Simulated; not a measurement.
Given:

Li$_{2}$ZrO$_{3}$:
```cif
data_Li8O12Zr4
_chemical_formula_sum 'Li8 Zr4 O12'
_space_group_name_H-M_alt 'C2/c'
_space_group_IT_number 15
_space_group_name_Hall '-C 2yc'
_cell_length_a 5.36991
_cell_length_b 9.03430
_cell_length_c 5.39612
_cell_angle_alpha 90.000
_cell_angle_beta 112.017
_cell_angle_gamma 90.000
loop_
_space_group_symop_operation_xyz
  'x, y, z'
  '-x, -y, -z'
  '-x, y, -z+1/2'
  'x, -y, z+1/2'
  'x+1/2, y+1/2, z'
  '-x+1/2, -y+1/2, -z'
  '-x+1/2, y+1/2, -z+1/2'
  'x+1/2, -y+1/2, z+1/2'
loop_
_atom_site_label
_atom_site_type_symbol
_atom_site_symmetry_multiplicity
_atom_site_Wyckoff_symbol
_atom_site_fract_x
_atom_site_fract_y
_atom_site_fract_z
_atom_site_occupancy
Li1 Li 4 e 0.00000 0.25864 0.25000 1
Li2 Li 4 e 0.00000 0.57500 0.25000 1
Zr1 Zr 4 e 0.00000 0.09135 0.75000 1
O1 O 4 c 0.25000 0.25000 0.00000 1
O2 O 8 f 0.23095 0.07568 0.51266 1
```
(The calculation used a cell of 12 atoms; values per cell refer to that cell.)

This is the r²SCAN-relaxed structure.

### Question
All from the unnamed program at the r²SCAN level (PAW), unless another level is named. Predict the Bader charges.

### Answer
Li +0.90, Zr +2.61, O -1.47 e.

The workflow started from a Materials Project entry (that database holds measured and hypothetical structures alike); the Crystallography Open Database files this formula in space group No. 15, but the cells were not matched. Its standing as an ambient phase is unchecked. The r²SCAN relaxation kept the symmetry of its start; its stability against distortions is not shown here. No spin polarisation was allowed.

Potentials: the later of the program's two PAW sets.
